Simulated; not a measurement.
ScOF in space group P2_1/c (No. 14; Sc on 4e, O on 4e, F on 4e) at seven volumes, PBEsol in a plane-wave PAW code, shape and atoms relaxed at each. One row is withheld.

| V (Å³/atom) | P (GPa) | gap on the k-mesh (eV) |
|---|---|---|
| 10.283 | 15.21 | 4.63 |
| 10.622 | 9.89 | 4.60 |
| 10.961 | 4.82 | 4.58 |
| 11.300 | -0.01 | 4.55 |
| 11.639 | ? | ? |
| 11.978 | -7.65 | 4.46 |
| 12.317 | -10.10 | 4.42 |

Fit the shown pressures and predict the withheld one.

P = (3/2)B₀(x^(7/2) − x^(5/2))[1 + (3/4)(B′ − 4)(x − 1)] with x = (V₀/V)^(2/3). Least squares on the six rows gives V₀ = 11.313 Å³/atom, B₀ = 139 GPa, B′ = 3.07. At V = 11.639, x = 0.9812 and P = -3.78 GPa. The run itself gave -4.20 GPa.

Do the same for the gap.

A parabola in y = ln(V/V₀) gives E_g = 4.54 + (-1.2)y + (-3)y² eV; at y = 0.0284 that is 4.51 eV. The run gave 4.51 eV.

The workflow started from a Materials Project entry (that database holds measured and hypothetical structures alike); the Crystallography Open Database copy checked does not list it. Whether it is the stable phase at ambient conditions was not checked. The cell was relaxed with PBEsol under the symmetry of its start; of distortions, only those at the zone centre were tested. No spin polarisation was allowed.

Potentials: the later of the program's two PAW sets.
